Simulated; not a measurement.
A starting guess for NiO:

```yaml
crystal:
  lattice:
    - [1.47785, 0.85324, 4.82665]
    - [-1.47785, 0.85324, 4.82665]
    - [0.00000, -1.70648, 4.82665]
  atoms:
    - { symbol: Ni, position: [0.00000, 0.00000, 0.00000] }
    - { symbol: O, position: [0.75000, 0.75000, 0.75000] }
    - { symbol: Ni, position: [0.50000, 0.50000, 0.50000] }
    - { symbol: O, position: [0.25000, 0.25000, 0.25000] }
```

Spin-polarised; directions of the starting spins, atom by atom: ↑ 0 ↓ 0.

Q: What pressure does plane-wave PAW PBE find here?

A: 1.7 GPa.

Q: Cell and atoms are relaxed under the start's symmetry. What changes?

A: The volume grows by 0.9 % and the energy changes by -1 meV/atom; space group R-3m (from Fm-3m). Structure at the end of this first relaxation, on a coarse k-mesh:
```yaml
crystal:
  lattice:
    - [1.48545, 0.85762, 4.81951]
    - [-1.48545, 0.85762, 4.81951]
    - [0.00000, -1.71525, 4.81951]
  atoms:
    - { symbol: Ni, position: [0.00000, 0.00000, 0.00000] }
    - { symbol: O, position: [0.75000, 0.75000, 0.75000] }
    - { symbol: Ni, position: [0.50000, 0.50000, 0.50000] }
    - { symbol: O, position: [0.25000, 0.25000, 0.25000] }
```

The cell lies within 0.08 Å of space group Fm-3m (rock salt); the slight contraction along the threefold axis, which lowers the symmetry, comes from the antiferromagnetic order. The cell was relaxed with PBE under the symmetry of its start, as lowered by the spin order. The runs shown start from the spins given; the last run of the workflow is antiferromagnetic, chosen from 5 collinear starts compared on coarse meshes (ties went to the first, and starts can fall back to one state), not a proven ground state. Textbook magnetic order: antiferromagnetic. No Hubbard U is applied.

Potentials: the later of the program's two PAW sets.
